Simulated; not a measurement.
The relaxed structure here is a generated cell of LaSeCl: the first start was made by placing the elements on the sites of a structure type, and the end was not matched to a known phase here, so it may be hypothetical.

The end point of a relaxation of LaSeCl. All values below come from r2SCAN (plane waves to 500 eV, PAW, scalar-relativistic).

```
CELL_PARAMETERS angstrom
      4.93221     0.00000     0.00000
     -2.46611     4.27142     0.00000
      0.00000     0.00000     3.54805
ATOMIC_POSITIONS crystal
  La 0.00000 0.00000 0.00000
  Se 0.33333 0.66667 0.50000
  Cl 0.66667 0.33333 0.50000
```

**Question.** Find the space group and the Wyckoff positions (tolerance 0.01 Å).

**Answer.** Space group P-6m2 (No. 187); a = 4.9322 Å, b = 4.9322 Å, c = 3.5480 Å, α = 90.00°, β = 90.00°, γ = 120.00°

| atom | site | symmetry | x | y | z |
|---|---|---|---|---|---|
| La | 1a | -6m2 | 0.0000 | 0.0000 | 0.0000 |
| Se | 1d | -6m2 | 0.3333 | 0.6667 | 0.5000 |
| Cl | 1f | -6m2 | 0.6667 | 0.3333 | 0.5000 |

**Question.** Give the shortest distances between elements (all pairs of elements under 3.6 Å).

**Answer.** Cl–Se 2.85 Å; Cl–La 3.36 Å; La–Se 3.36 Å; La–La, Se–Se and Cl–Cl 3.55 Å each (the c axis).

Volume per atom: 24.92 Å³
Band gap: no gap (metallic)
Density of states at the Fermi level: about 0.37 states/eV/atom (0.05 eV Fermi–Dirac broadening, 11×11×13 k-mesh)
Magnetic moment: net 0.06 μB/atom, ferromagnetic

Spin state reached: ferromagnetic (net 0.06 μB/atom); other spin orders were not run from this start. The d or f electrons are treated with no Hubbard U.

The run could not lose the symmetry of its start: the end is stationary, and may be a saddle point rather than a minimum.

All atoms sit on sites fixed by symmetry, so only the cell could relax.
